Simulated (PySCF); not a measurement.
A molecule has these computed properties, at a symmetric geometry that is not an energy minimum:

```
Property                                                                                            Result
----------------------------------------------------------------------------------------------  ----------
orbital gap (PBE/def2-TZVP, PySCF; gas phase, geometry PBE0-D3(BJ)/def2-SVP)                       5.70 eV
dipole moment (M06-2X/def2-TZVP, PySCF; gas phase, geometry PBE0-D3(BJ)/def2-SVP)                   3.70 D
mean static polarisability (PBE/def2-TZVP, PySCF; gas phase, geometry PBE0-D3(BJ)/def2-SVP)     37.0 bohr³
dipole moment (PBE/def2-TZVP, PySCF; gas phase, geometry PBE0-D3(BJ)/def2-SVP)                      3.33 D
highest occupied level (PBE/def2-TZVP, PySCF; gas phase, geometry PBE0-D3(BJ)/def2-SVP)           -9.12 eV
highest occupied level (M06-2X/def2-TZVP, PySCF; gas phase, geometry PBE0-D3(BJ)/def2-SVP)       -12.35 eV
mean static polarisability (M06-2X/def2-TZVP, PySCF; gas phase, geometry PBE0-D3(BJ)/def2-SVP)  34.4 bohr³
orbital gap (M06-2X/def2-TZVP, PySCF; gas phase, geometry PBE0-D3(BJ)/def2-SVP)                   10.98 eV
```

Problem. To which candidate do these values belong?
A) C2H6OTe (SMILES CC[Te]O)
B) C2H7FOSi (SMILES CC[SiH](O)F)
C) F4Te (SMILES F[Te](F)(F)F)
D) C4H10Te (SMILES CC(C)(C)[TeH])

Solution. C, F4Te (SMILES F[Te](F)(F)F). The values are for a square-pyramidal (C4v) structure, not for the see-saw (C2v) shape that the free molecule takes, so its true dipole moment and levels differ from these. The others differ: C4H10Te (SMILES CC(C)(C)[TeH]) has highest occupied level -4.95 eV (PBE/def2-TZVP, PySCF; gas phase, geometry PBE-D3(BJ)/def2-SVP) and orbital gap 3.31 eV (PBE/def2-TZVP, PySCF; gas phase, geometry PBE-D3(BJ)/def2-SVP); C2H7FOSi (SMILES CC[SiH](O)F) has highest occupied level -7.13 eV (PBE/def2-TZVP, PySCF; gas phase, geometry PBE-D3(BJ)/def2-SVP) and orbital gap 6.77 eV (PBE/def2-TZVP, PySCF; gas phase, geometry PBE-D3(BJ)/def2-SVP); C2H6OTe (SMILES CC[Te]O) has orbital gap 2.44 eV (PBE/def2-TZVP, PySCF; gas phase, geometry r2SCAN-D4/def2-SVP) and highest occupied level -4.92 eV (PBE/def2-TZVP, PySCF; gas phase, geometry r2SCAN-D4/def2-SVP).
